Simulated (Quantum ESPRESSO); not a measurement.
Quadrupole interaction in SiO2

```
CELL_PARAMETERS angstrom
      6.24589     3.60607     2.37085
     -6.24589     3.60607     2.37085
      0.00000    -7.21214     2.37085
ATOMIC_POSITIONS crystal
  Si 0.21438 0.72974 0.94300
  Si 0.78562 0.27026 0.05700
  Si 0.94300 0.21438 0.72974
  Si 0.05700 0.78562 0.27026
  Si 0.72974 0.94300 0.21438
  Si 0.27026 0.05700 0.78562
  O  0.53694 0.22271 0.97003
  O  0.46306 0.77729 0.02997
  O  0.97003 0.53694 0.22271
  O  0.02997 0.46306 0.77729
  O  0.22271 0.97003 0.53694
  O  0.77729 0.02997 0.46306
  O  0.83421 0.15658 0.19611
  O  0.16579 0.84342 0.80389
  O  0.19611 0.83421 0.15658
  O  0.80389 0.16579 0.84342
  O  0.15658 0.19611 0.83421
  O  0.84342 0.80389 0.16579
```
The cell comes from the Materials Project (a computed structure). It is SiO2 in R-3; whether this form has been observed was not checked. Stability against distortions was not tested. Forces on the atoms reach 0.17 eV/Å at this level.

Computed: field gradients by a PBE PAW density (pw.x of a modified build of Quantum ESPRESSO, JTH datasets) with the all-electron reconstruction of Petrilli and co-workers, 22.5 Ha, k-mesh 4×4×4 through Γ.

```tsv
site	site symmetry	Vzz (10²¹ V/m²)	η_Q	∣C_Q∣ (MHz)
Si (atoms 1, 2, 3, 4, 5, 6)	1	-0.84	0.24	–
O1 (atoms 7, 8, 9, 10, 11, 12)	1	9.17	0.15	5.68 (¹⁷O)
O2 (atoms 13, 14, 15, 16, 17, 18)	1	9.06	0.19	5.61 (¹⁷O)
```

Quadrupole moments taken as inputs (sizes, barn, from the tables of PySCF and pymatgen): ¹⁷O 0.0256.

Principal values are ordered |Vxx| ≤ |Vyy| ≤ |Vzz|, η = (Vxx − Vyy)/Vzz, and C_Q = eQVzz/h is given by its size. Cores are frozen. Against all-electron runs on small test molecules, this scheme's |Vzz| missed by −6 % on Si, −2 to +6 % on O.
